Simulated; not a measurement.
**PrScO: competing structures**

Level of theory: DFT PBE, scalar-relativistic, plane waves, PAW, and for the lanthanide a 4f-in-core norm-conserving potential. Settings: cutoff 660 eV, Γ-centred meshes spaced at most about 0.3 Å⁻¹, and about 0.25 Å⁻¹ or finer for metals (2π included), Gaussian smearing. No spin polarisation.

Formation energies are uncorrected and refer to the elements' standard structures at the same level (O₂ as a molecule).

These are static total energies at zero pressure. Larger cells and other orderings weren't all tried, so the list isn't exhaustive.

Invented guesses were relaxed alike, and ends that match in structure were merged. ΔE counts from the first row. Coordination counts O atoms around Pr and Sc (those within 1.25 times the shortest such distance or 1.15 times the sum of covalent radii, 1.27 where that leaves under three). The ends were matched against large subsets of the Crystallography Open Database and the Materials Project, so a missing match doesn't prove that a structure is unreported.

```
#        reached from  type and space group  atoms  Å³/atom  coordination  ΔE (meV/atom)  gap on mesh (eV)  in databases
1         random cell      P4/mmm (No. 123)      3     19.5    Pr 4, Sc 2              0              0.00      no match
2         random cell       P-6m2 (No. 187)      3     21.1    Pr 2, Sc 3             83              0.00      no match
3  ErCoNi type (Imma)         Imma (No. 74)      6     20.5    Pr 4, Sc 2             97              0.00      no match
4         random cell      P4/nmm (No. 129)      6     18.7    Pr 1, Sc 5            127              0.00      no match
5         random cell      P4/mmm (No. 123)      3     18.4    Pr 2, Sc 4            142              0.00      no match
```

The lowest: Space group P4/mmm (No. 123), tetragonal, a = 3.719 Å, c = 4.222 Å. Pr has 4 O at 2.63 Å, 8 Sc at 3.37 Å, 4 Pr at 3.72 Å and 2 Pr at 4.22 Å; around Sc lie 2 O at 2.11 Å, 8 Pr at 3.37 Å and 4 Sc at 3.72 Å; O is surrounded by 2 Sc at 2.11 Å and 4 Pr at 2.63 Å. Its energy over the elements is −1.97 eV/atom. A negative formation energy is needed for stability but isn't enough: competing phases decide. An observed structure of this formula, if there is one, may be missing.

```cif
data_structure
_symmetry_space_group_name_H-M 'P4/mmm'
_symmetry_Int_Tables_number 123
_cell_length_a 3.7187
_cell_length_b 3.7187
_cell_length_c 4.2221
_cell_angle_alpha 90.000
_cell_angle_beta 90.000
_cell_angle_gamma 90.000
_cell_volume 58.39
loop_
_atom_site_label
_atom_site_type_symbol
_atom_site_symmetry_multiplicity
_atom_site_Wyckoff_symbol
_atom_site_fract_x
_atom_site_fract_y
_atom_site_fract_z
_atom_site_occupancy
Pr1 Pr 1 b 0.00000 0.00000 0.50000 1
Sc1 Sc 1 c 0.50000 0.50000 0.00000 1
O1 O 1 d 0.50000 0.50000 0.50000 1
```

The second: Space group P-6m2 (No. 187), hexagonal, a = 3.575 Å, c = 5.727 Å. Pr has 2 O at 2.86 Å, 6 Sc at 3.53 Å and 6 Pr at 3.58 Å; Sc has 3 O at 2.06 Å, 6 Pr at 3.53 Å and 6 Sc at 3.58 Å; around O lie 3 Sc at 2.06 Å and 2 Pr at 2.86 Å. Counting O atoms around Pr and Sc, the first has Pr 4, Sc 2 and the second has Pr 2, Sc 3. Cells relaxed within their symmetry can be saddle points. Some candidate types were left out of the draw beforehand, so a known form may be missing.

The lanthanide is trivalent by construction, without f bands, f moments or other valences. The reference runs of the other elements, and any phases without the lanthanide, used 420 eV, which shifts energies against them by under 10 meV/atom. The lanthanide's reference is the lowest of its hcp, dhcp and fcc cells.
